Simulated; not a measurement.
Input file for the program:

Input:
```yaml
crystal:
  lattice:
    - [2.1727091234, 1.2544141972, 3.7477832987]
    - [-2.1727091234, 1.2544141972, 3.7477832987]
    - [0.0, -2.5088283945, 3.7477832987]
  atoms:
    - { symbol: Sb, position: [0.233, 0.233, 0.233] }
    - { symbol: Sb, position: [0.767, 0.767, 0.767] }
kpoints:
  mp_grid: { grid: [7, 7, 7] }
basis: { xc_grid: 2 }
hamiltonian:
  xc: pbe
  dispersion: d3bj
  pseudopotentials: { kind: paw }
scf:
  occupations: { method: gaussian, width: 0.05 }
relax:
  f_tol: 0.02
  max_steps: 150
  cell: {}
output: { eigenvalues: true }
```

Output (shortened):

```
Pseudopotential: Sb, paw, valence charge 15
Functional definition: PBE
Crystal: 2 atoms, lattice volume = 61.287 Å³
Basis set: ecut = 420 eV, 1219 PW (Γ), exchange–correlation on 64×64×64 points (8 copies of the dense FFT grid, shifted against one another)
Bands: 19, of which v1, the nominal top of the filled ones, is band 15 counted from 1 (14 counted from 0)
Symmetry: 12 space group operations
Space group: R-3m (ITA 166), of the structure as read, at distance tolerance 3.9e-5 Å
k-points: 44 of 343
SCF 1 converged in 6 iterations: F = -12969.916078 eV  dr2 = 1.33e-8
relax step   1: F+E_penalty+E_count = -12969.91607803 eV  Δ(F+E_penalty+E_count) = +0.000e0 eV  max|allowed force component| = 1.553e-1 eV/Å  Δτ_max = 0.0000 Å  P = -0.629 GPa  Ω = 61.287 Å³  (6 SCF iters, dr2 threshold 1.00e-7 eV, accepted)
Crystal: 2 atoms, lattice volume = 59.686 Å³
Basis set: ecut = 420 eV, 1159 PW (Γ), exchange–correlation on 64×64×64 points (8 copies of the dense FFT grid, shifted against one another)
SCF 2 converged in 6 iterations: F = -12969.922049 eV  dr2 = 2.15e-10
relax step   2: F+E_penalty+E_count = -12969.92204947 eV  Δ(F+E_penalty+E_count) = -5.971e-3 eV  max|allowed force component| = 6.405e-2 eV/Å  Δτ_max = 0.0344 Å  P = +0.074 GPa  Ω = 59.686 Å³  energy of the carried Pulay correction = +3.309e-4 eV  (6 SCF …
Crystal: 2 atoms, lattice volume = 59.814 Å³
Basis set: ecut = 420 eV, 1183 PW (Γ), exchange–correlation on 64×64×64 points (8 copies of the dense FFT grid, shifted against one another)
SCF 3 converged in 6 iterations: F = -12969.923805 eV  dr2 = 1.59e-11
relax step   3: F+E_penalty+E_count = -12969.92380502 eV  Δ(F+E_penalty+E_count) = -1.756e-3 eV  max|allowed force component| = 7.388e-3 eV/Å  Δτ_max = 0.0070 Å  P = +0.050 GPa  Ω = 59.814 Å³  energy of the carried Pulay correction = +3.042e-4 eV  (6 SCF …
Crystal: 2 atoms, lattice volume = 60.055 Å³
SCF 4 converged in 6 iterations: F = -12969.923389 eV  dr2 = 1.54e-11
relax step   4: F+E_penalty+E_count = -12969.92338871 eV  Δ(F+E_penalty+E_count) = +4.163e-4 eV  max|allowed force component| = 4.515e-2 eV/Å  Δτ_max = 0.0054 Å  P = -0.359 GPa  Ω = 60.055 Å³  energy of the carried Pulay correction = +2.540e-4 eV  (6 SCF …
Crystal: 2 atoms, lattice volume = 59.808 Å³
SCF 5 converged in 7 iterations: F = -12969.923948 eV  dr2 = 1.47e-12
relax step   5: F+E_penalty+E_count = -12969.92394782 eV  Δ(F+E_penalty+E_count) = -1.428e-4 eV  max|allowed force component| = 1.085e-3 eV/Å  Δτ_max = 0.0013 Å  P = +0.007 GPa  Ω = 59.808 Å³  energy of the carried Pulay correction = +3.054e-4 eV  (7 SCF iters, accepted)
Crystal: 2 atoms, lattice volume = 59.788 Å³
SCF 6 converged in 6 iterations: F = -12969.923975 eV  dr2 = 9.86e-13
relax step   6: F+E_penalty+E_count = -12969.92397492 eV  Δ(F+E_penalty+E_count) = -2.710e-5 eV  max|allowed force component| = 2.028e-4 eV/Å  Δτ_max = 0.0006 Å  P = +0.002 GPa  Ω = 59.788 Å³  energy of the carried Pulay correction = +3.097e-4 eV  (6 SCF …
Crystal: 2 atoms, lattice volume = 59.788 Å³
Basis set: ecut = 420 eV, 1183 PW (Γ), exchange–correlation on 60×60×60 points (8 copies of the dense FFT grid, shifted against one another)
SCF 7 converged in 6 iterations: F = -12969.923644 eV  dr2 = 5.21e-13
relax step   7: F+E_penalty+E_count = -12969.92364407 eV  Δ(F+E_penalty+E_count) = +3.308e-4 eV  max|allowed force component| = 2.359e-4 eV/Å  Δτ_max = 0.0000 Å  P = +0.004 GPa  Ω = 59.788 Å³  stress off target by 4.86e-3 GPa  SCF on the basis re-selected at …
SCF converged after 6 iterations
Free energy (F): -12969.923644 eV
Harris-Foulkes:  -12969.923644 eV  (|F-HF|=0.00e0)
Internal energy: -12969.923644 eV  (E = F + TS)
E sigma→0 (E₀):  -12969.923644 eV
Fermi energy:    10.123316 eV
--- Per-component energies (eV) ---
  E_band       = -334.314812
  E_kinetic    = 414.164978
  E_local      = -3168.435873  (includes V_loc(G=0)·N_el)
  E_nonlocal   = 724.314632
  E_hartree    = 1438.436985
  E_xc         = -277.099882
  E_vxc        = -192.775766  (∫ρ·V_xc dr)
  E_paw        = -9150.487020  (= ΣΔE_a)
  E_vpaw       = -988.456790  (= ΣTr[D̂ρ^β])
  E_aug_tail   = -0.000003  (compensation charges beyond the density's cutoff)
  E_ewald      = -2949.861788
  E_disp       = -0.955673  (pairwise vdW)
  E_smearing   =  0.000000  (= −TS)
  E_closure    = 0.000000  (closes the sum)
  Σ components = -12969.923644   (vs F -12969.923644, Δ=0.00e0)
--- Forces (eV/Å), atoms counted from 1 ---
  atom   1  Sb     0.00000000     0.00000000     0.00023585
  atom   2  Sb     0.00000000     0.00000000    -0.00023585
  max |Σ_I F_I| component: 1.85e-17 eV/Å
--- Stress (GPa, compression-positive) ---
        0.004240       0.000000       0.000000
        0.000000       0.004240       0.000000
        0.000000       0.000000       0.004862
  P = ⅓ Tr σ = 0.0044 GPa (0.044 kbar)
--- Band table (eV; the first three rows and the last of 44) ---
  k-point 0: bands = ["-19.2253", "-19.2253", "-19.1386", "-19.1386", "-19.1158", "-19.0277", "-19.0277", "-19.0206", "-18.9459", "-18.9459", "-2.5164", "5.4807", "8.2567", "8.3797", "8.3797", "12.5286", "13.0221", "13.0221", "15.2185"]
  k-point 1: bands = ["-19.2162", "-19.2135", "-19.1344", "-19.1322", "-19.1107", "-19.0329", "-19.0316", "-19.0257", "-18.9578", "-18.9557", "-2.2908", "4.5187", "8.2887", "8.3586", "8.8223", "12.2102", "12.4228", "12.4444", "14.7699"]
  k-point 2: bands = ["-19.1926", "-19.1809", "-19.1240", "-19.1146", "-19.0961", "-19.0475", "-19.0471", "-19.0363", "-18.9887", "-18.9808", "-1.6223", "2.7605", "8.3564", "8.3780", "9.3300", "11.2210", "11.3501", "11.3802", "15.5139"]
  k-point 43: bands = ["-19.1692", "-19.1690", "-19.1165", "-19.1134", "-19.0920", "-19.0461", "-19.0448", "-19.0425", "-19.0068", "-19.0066", "-0.6292", "1.2271", "6.9302", "8.2671", "9.1141", "11.0473", "11.4325", "13.1208", "16.6143"]
--- Relaxed structure (6 steps of the walk, 5 accepted, 1 SCFs on fresh bases) ---
  F+E_penalty+E_count = -12969.92364407 eV   max|allowed force component| = 2.359e-4 eV/Å   (the final SCF, on the basis selected at the relaxed cell)
  cell:  # Å, volume = 59.7875 Å³
    - [2.1642708754768334, 1.249542372539431, 3.68465329345389]
    - [-2.1642708754768334, 1.249542372539431, 3.68465329345389]
    - [0.0, -2.49908474512802, 3.684653293437219]
  atoms:
    - { symbol: Sb, position: [0.235610153463574, 0.235610153463574, 0.23561015346357397] }
    - { symbol: Sb, position: [0.7643898465364262, 0.7643898465364262, 0.764389846536426] }
```

Cost: roughly 27 core-seconds on shared cores.

The PBE+D3(BJ) relaxation kept the symmetry of its start. Antimony is a semimetal, but the 7×7×7 mesh misses the small pockets where its bands overlap in energy, so filled and empty bands look separated here. Spin–orbit coupling is left out wherever it is not named.

Potentials: the later of the program's two PAW sets.

The program is a plane-wave DFT code.
